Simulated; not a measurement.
A starting guess for Tc:

```
CELL_PARAMETERS angstrom
      2.74000     0.00000     0.00000
     -1.37000     2.37291     0.00000
      0.00000     0.00000     4.39496
ATOMIC_POSITIONS crystal
  Tc 0.33333 0.66667 0.75000
  Tc 0.66667 0.33333 0.25000
```

Q: What pressure does LDA in a plane-wave PAW code find here?

A: -11.7 GPa.

Q: Cell and atoms are relaxed under the start's symmetry. What changes?

A: The volume shrinks by 3.6 % and the energy changes by -20 meV/atom; space group P6_3/mmc. Structure at the end of this first relaxation, on a 14×14×8 k-mesh:
```
CELL_PARAMETERS angstrom
      2.70938     0.00000     0.00000
     -1.35469     2.34639     0.00000
      0.00000     0.00000     4.33141
ATOMIC_POSITIONS crystal
  Tc 0.33333 0.66667 0.75000
  Tc 0.66667 0.33333 0.25000
```

Symmetry was held in the LDA relaxation. The run is not spin-polarised.

Potentials: the later of the program's two PAW sets.
